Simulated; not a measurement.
MoN:
```yaml
crystal:
  lattice:
    - [2.84401, 0.00000, 0.00000]
    - [-1.42200, 2.46298, 0.00000]
    - [0.00000, 0.00000, 2.82580]
  atoms:
    - { symbol: Mo, position: [0.00000, 0.00000, 0.00000] }
    - { symbol: N, position: [0.66667, 0.33333, 0.50000] }
```

Relaxed with PBEsol. Special points in fractions of this cell's reciprocal vectors: Γ (0.000, 0.000, 0.000); M (0.500, 0.000, 0.000); K (0.333, 0.333, 0.000); A (0.000, 0.000, 0.500); L (0.500, 0.000, 0.500); H (0.333, 0.333, 0.500).

**Question.** List the band energies nearest the Fermi level at these points for DFT-PBEsol with spin–orbit coupling with PAW potentials.

**Answer.** In eV from the Fermi level; about four levels below and three above (degenerate sets whole), none deeper than 8.9 eV; points with the same levels are listed once.

```json
[
 {"k": "Γ", "below": "-5.76 -5.76 -3.81 -3.81", "above": "0.86 0.86 0.97 0.97"},
 {"k": "M", "below": "-5.18 -5.18 -4.03 -4.03", "above": "0.15 0.15 1.87 1.87"},
 {"k": "K", "below": "-1.48 -1.39 -0.20 -0.19", "above": "0.20 0.37 4.95"},
 {"k": "A", "below": "-2.35 -2.35 -2.17 -2.17", "above": "0.32 0.32 1.34 1.34"},
 {"k": "L", "below": "-6.97 -6.97 -1.54 -1.54", "above": "2.20 2.20 2.38 2.38"},
 {"k": "H", "below": "-4.83 -4.83 -2.15 -2.11", "above": "1.87 2.03 2.10"}
]
```

Space group P-6m2. The workflow started from a Materials Project entry (that database holds measured and hypothetical structures alike); the Crystallography Open Database copy checked does not list it. COD files the formula under space group No. 186. Its standing as an ambient phase is unchecked. The cell was relaxed with PBEsol under the symmetry of its start; its stability against distortions is not shown here. No spin polarisation was allowed. With an odd number of electrons in the cell and no spin polarisation, the count alone makes it a metal.

Potentials: the earlier of the program's two PAW sets. The files were generated under PBE; for other functionals the program regenerates the frozen cores, and for LDA and PBEsol the local potential too.
